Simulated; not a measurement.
O-17 NMR of the central transition in Na₂PHO₃

Cell: a computed structure from the Materials Project (it need not be an observed phase).

```cif
data_Na2PHO3
_symmetry_space_group_name_H-M 'P2_1/c'
_symmetry_Int_Tables_number 14
_cell_length_a 5.1413
_cell_length_b 7.0758
_cell_length_c 10.8556
_cell_angle_alpha 90.000
_cell_angle_beta 115.816
_cell_angle_gamma 90.000
loop_
_atom_site_label
_atom_site_type_symbol
_atom_site_symmetry_multiplicity
_atom_site_Wyckoff_symbol
_atom_site_fract_x
_atom_site_fract_y
_atom_site_fract_z
Na1 Na 4 e 0.5306 0.9388 0.2536
Na3 Na 4 e 0.8813 0.6921 0.1043
H H 4 e 0.0875 0.5704 0.4137
P P 4 e 0.2432 0.7405 0.4267
O17 O 4 e 0.9667 0.1254 0.6848
O18 O 4 e 0.3283 0.6906 0.0744
O21 O 4 e 0.5073 0.6928 0.4009
```

One atom of each set is listed.

Level of theory: DFT, r2SCAN, plane waves and PAW, scalar-relativistic, 500 eV cutoff, Γ-centred 5×3×2 k-points, Fermi–Dirac smearing 0.02 eV.

O-17 has I = 5/2 and Q = -25.58 mb (Pyykkö 2018); at 23.5 T its Larmor frequency is ν₀ = 135.7 MHz. Only the quadrupole interaction is simulated: positions count from each site's isotropic chemical shift, and J coupling is left out, as are shift anisotropy and dipolar coupling, which fast spinning averages.

(1) Give C_Q, η, the quadrupolar product P_Q = |C_Q|(1 + η²/3)^½, the second-order isotropic shift and the breadth of the pattern (fast magic-angle spinning) for each O site.

Results:

(1) 

| site | first shell | C_Q (MHz) | η | P_Q (MHz) | δ_QIS (ppm) | breadth (kHz) |
| --- | --- | --- | --- | --- | --- | --- |
| O17 | 1 P at 1.55 Å; also 4 Na at 2.38–2.95 Å | -4.70 | 0.21 | 4.73 | -7.29 | 2.24 |
| O18 | 1 P at 1.55 Å; also 5 Na at 2.45–3.23 Å | -4.66 | 0.16 | 4.68 | -7.15 | 2.17 |
| O21 | 1 P at 1.54 Å; also 3 Na at 2.35–2.41 Å | -4.74 | 0.31 | 4.82 | -7.56 | 2.35 |

δ_QIS = −(ν_Q²/30ν₀²)[I(I+1) − 3/4](1 + η²/3) × 10⁶ ppm with ν_Q = 3|C_Q|/[2I(2I−1)]; it falls as 1/B₀² in ppm, and the breadth as 1/B₀ in kHz.

At O17, O18 and O21 V_zz points along its bond to P (within 2°) in each case.

The largest force is 0.6 eV/Å, so the atoms aren't at the calculated equilibrium and relaxing them would move these values.

The run took 1.7 min of wall time (1.7 min of CPU time) and 1.5 GiB at its peak, on 1 thread of Arm Neoverse V1 (aarch64; 8 cores open to the job, memory cap 2.5 GiB, no GPU), a shared host with a load of 0.4 a core.
